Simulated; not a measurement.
A distorted cell of TaC (rock salt):

```xyz
4
Lattice="0.0000 4.4759 4.4759 2.2379 0.0000 2.2379 2.2379 2.2379 0.0000" Properties=species:S:1:pos:R:3 pbc="T T T"
C      0.0000     0.0000     0.0000
C      2.2379     2.2379     4.4759
Ta     2.2918     2.1840     2.1840
Ta     2.1840     4.5297     4.5297
```

The numbers are results of PBE (plane waves to 420 eV, PAW, scalar-relativistic), not measurements. k mesh 9×18×18 (Γ-centred), Fermi-Dirac smearing 0.05 eV. Compression counts positive. With partly filled bands, energies and forces of such displacements shift with the k mesh and the smearing. Spin-orbit coupling is left out, though Ta is heavy. TaC is run without spin polarisation. TaC was relaxed with its symmetry unable to fall.

Task: Predict the force on every atom, in eV/Å.

Result: 
```csv
atom,Fx,Fy,Fz
C1,0.000,0.000,0.000
C2,0.000,0.000,0.000
Ta3,-1.070,1.070,1.070
Ta4,1.070,-1.070,-1.070
```

Task: What is the stress tensor (GPa)?

Result: 
```
    2.2     -0.3     -0.3
   -0.3      2.2      0.3
   -0.3      0.3      2.2
```
The pressure, a third of the trace, is 2.2 GPa.

(A displaced cell: forces are minus the slopes of the energy, force constants its curvatures, and phonons follow from these.)
